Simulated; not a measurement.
Input file for the program:

Input:
```yaml
crystal:
  lattice:
    - [3.1999998735, 0.0, 0.0]
    - [-1.5999999368, 2.7712811826, 0.0]
    - [0.0, 0.0, 5.0624]
  atoms:
    - { symbol: Hf, position: [0.3333333333, 0.6666666667, 0.75] }
    - { symbol: Hf, position: [0.6666666667, 0.3333333333, 0.25] }
kpoints:
  mp_grid: { grid: [12, 12, 7] }
basis: { xc_grid: 2 }
hamiltonian:
  xc: lda
  pseudopotentials: { paw: { folder: ./paw }, kind: paw }
scf:
  occupations: { method: gaussian, width: 0.1 }
relax:
  f_tol: 0.02
  max_steps: 150
  cell: {}
output: { eigenvalues: true }
```

Output (shortened):

```
Pseudopotential: Hf, paw, valence charge 26
Functional definition: SPW92
Crystal: 2 atoms, lattice volume = 44.894 Å³
Basis set: ecut = 420 eV, 881 PW (Γ), exchange–correlation on 48×48×72 points (8 copies of the dense FFT grid, shifted against one another)
Bands: 32, of which v1, the nominal top of the filled ones, is band 26 counted from 1 (25 counted from 0)
Symmetry: 24 space group operations
Space group: P63/mmc (ITA 194), of the structure as read, at distance tolerance 3.6e-5 Å
k-points: 76 of 1008
SCF 1 converged in 8 iterations: F = -30954.904361 eV  dr2 = 2.38e-8
relax step   1: F+E_penalty+E_count = -30954.90436117 eV  Δ(F+E_penalty+E_count) = +0.000e0 eV  max|allowed force component| = 1.018e-16 eV/Å  Δτ_max = 0.0000 Å  P = -7.889 GPa  Ω = 44.894 Å³  (8 SCF iters, dr2 threshold 1.00e-7 eV, accepted)
Crystal: 2 atoms, lattice volume = 38.652 Å³
Basis set: ecut = 420 eV, 749 PW (Γ), exchange–correlation on 48×48×72 points (8 copies of the dense FFT grid, shifted against one another)
SCF 2 converged in 7 iterations: F = -30954.896801 eV  dr2 = 4.88e-9
relax step   2: F+E_penalty+E_count = -30954.89680117 eV  Δ(F+E_penalty+E_count) = +7.560e-3 eV  max|allowed force component| = 1.295e-16 eV/Å  Δτ_max = 0.0000 Å  P = +10.340 GPa  Ω = 38.652 Å³  energy of the carried Pulay correction = +1.453e-3 eV  (7 SCF …
Crystal: 2 atoms, lattice volume = 41.959 Å³
Basis set: ecut = 420 eV, 833 PW (Γ), exchange–correlation on 48×48×72 points (8 copies of the dense FFT grid, shifted against one another)
SCF 3 converged in 9 iterations: F = -30954.987864 eV  dr2 = 9.25e-13
relax step   3: F+E_penalty+E_count = -30954.98786447 eV  Δ(F+E_penalty+E_count) = -8.350e-2 eV  max|allowed force component| = 2.405e-16 eV/Å  Δτ_max = 0.0000 Å  P = -0.797 GPa  Ω = 41.959 Å³  energy of the carried Pulay correction = +6.569e-4 eV  (9 SCF iters, accepted)
Crystal: 2 atoms, lattice volume = 41.653 Å³
Basis set: ecut = 420 eV, 809 PW (Γ), exchange–correlation on 48×48×72 points (8 copies of the dense FFT grid, shifted against one another)
SCF 4 converged in 4 iterations: F = -30954.988627 eV  dr2 = 9.43e-8
relax step   4: F+E_penalty+E_count = -30954.98862726 eV  Δ(F+E_penalty+E_count) = -7.628e-4 eV  max|allowed force component| = 3.146e-16 eV/Å  Δτ_max = 0.0000 Å  P = +0.076 GPa  Ω = 41.653 Å³  energy of the carried Pulay correction = +7.279e-4 eV  (4 SCF …
Crystal: 2 atoms, lattice volume = 41.679 Å³
SCF 5 converged in 4 iterations: F = -30954.988627 eV  dr2 = 1.32e-9
relax step   5: F+E_penalty+E_count = -30954.98862741 eV  Δ(F+E_penalty+E_count) = -1.557e-7 eV  max|allowed force component| = 2.128e-16 eV/Å  Δτ_max = 0.0000 Å  P = +0.001 GPa  Ω = 41.679 Å³  energy of the carried Pulay correction = +7.218e-4 eV  (4 SCF …
Crystal: 2 atoms, lattice volume = 41.679 Å³
SCF 6 converged in 6 iterations: F = -30954.988009 eV  dr2 = 4.66e-12
relax step   6: F+E_penalty+E_count = -30954.98800865 eV  Δ(F+E_penalty+E_count) = +6.188e-4 eV  max|allowed force component| = 2.128e-16 eV/Å  Δτ_max = 0.0000 Å  P = -0.011 GPa  Ω = 41.679 Å³  stress off target by 1.20e-2 GPa  SCF on the basis re-selected at …
SCF converged after 6 iterations
Free energy (F): -30954.988009 eV
Harris-Foulkes:  -30954.988009 eV  (|F-HF|=7.28e-12)
Internal energy: -30954.978522 eV  (E = F + TS)
E sigma→0 (E₀):  -30954.983265 eV
Entropy (-TS):   -0.009487 eV (-4.744 meV/atom)
Fermi energy:    19.291529 eV
--- Per-component energies (eV) ---
  E_band       = 45.807852
  E_kinetic    = 824.947515
  E_local      = -12271.793534  (includes V_loc(G=0)·N_el)
  E_nonlocal   = 142.831602
  E_hartree    = 5997.527905
  E_xc         = -530.952631
  E_vxc        = -512.655039  (∫ρ·V_xc dr)
  E_paw        = -14907.607256  (= ΣΔE_a)
  E_vpaw       = -132.579036  (= ΣTr[D̂ρ^β])
  E_aug_tail   = 0.000220  (compensation charges beyond the density's cutoff)
  E_ewald      = -10214.846520
  E_core_change = 4.914176  (= ΣΔE_core)
  E_smearing   = -0.009487  (= −TS)
  E_closure    = 0.000000  (closes the sum)
  Σ components = -30954.988009   (vs F -30954.988009, Δ=0.00e0)
--- Forces (eV/Å), atoms counted from 1 ---
  atom   1  Hf     0.00000000     0.00000000     0.00000000
  atom   2  Hf     0.00000000     0.00000000     0.00000000
  max |Σ_I F_I| component: 3.70e-17 eV/Å
--- Stress (GPa, compression-positive) ---
       -0.009861       0.000000       0.000000
        0.000000      -0.009861       0.000000
        0.000000       0.000000      -0.011976
  P = ⅓ Tr σ = -0.0106 GPa (-0.106 kbar)
--- Band table (eV; the first three rows and the last of 76) ---
  k-point 0: bands = ["-42.4940", "-42.3959", "-11.7529", "-10.8177", "-10.8177", "-10.6574", "-10.6574", "-10.6514", "7.5323", "7.5678", "7.5741", "7.5741", "7.5767", "7.5775", "7.5775", "7.5897", "7.5897", "7.6007", "7.6240", "7.6240", "7.6700", "7.6743", …
  k-point 1: bands = ["-42.4892", "-42.4008", "-11.7024", "-10.8098", "-10.8098", "-10.7106", "-10.6654", "-10.6654", "7.5327", "7.5626", "7.5626", "7.5710", "7.5719", "7.5827", "7.5827", "7.5923", "7.5923", "7.6013", "7.6282", "7.6282", "7.6702", "7.6741", …
  k-point 2: bands = ["-42.4756", "-42.4145", "-11.5591", "-10.8737", "-10.7878", "-10.7878", "-10.6879", "-10.6879", "7.5349", "7.5550", "7.5550", "7.5614", "7.5700", "7.5700", "7.5789", "7.6004", "7.6092", "7.6092", "7.6330", "7.6330", "7.6708", "7.6735", …
  k-point 75: bands = ["-42.3884", "-42.3884", "-11.4942", "-11.4942", "-11.2816", "-11.2029", "-10.8347", "-10.8347", "7.5642", "7.5742", "7.5742", "7.5776", "7.5843", "7.5843", "7.5906", "7.5963", "7.5963", "7.6014", "7.6016", "7.6016", "7.6481", "7.6481", …
--- Relaxed structure (5 steps of the walk, 4 accepted, 1 SCFs on fresh bases) ---
  F+E_penalty+E_count = -30954.98800865 eV   max|allowed force component| = 2.128e-16 eV/Å   (the final SCF, on the basis selected at the relaxed cell)
  cell:  # Å, volume = 41.6790 Å³
    - [3.1202419012486318, 2.8148008801187235e-11, 0.0]
    - [-1.5601209506486928, 2.7022087524198968, 0.0]
    - [0.0, 0.0, 4.943222182231721]
  atoms:
    - { symbol: Hf, position: [0.3333333333333333, 0.6666666666666666, 0.75] }
    - { symbol: Hf, position: [0.6666666666666667, 0.33333333333333337, 0.25] }
```

Cost: very roughly 29 core-seconds on shared cores.

Space group P6_3/mmc (hcp (Mg type)). Symmetry was held in the LDA relaxation. No spin polarisation was allowed. Spin–orbit coupling is left out wherever it is not named.

Potentials: the earlier of the program's two PAW sets. The files were generated under PBE; for other functionals the program regenerates the frozen cores, and for LDA and PBEsol the local potential too.

The program is a plane-wave DFT code.
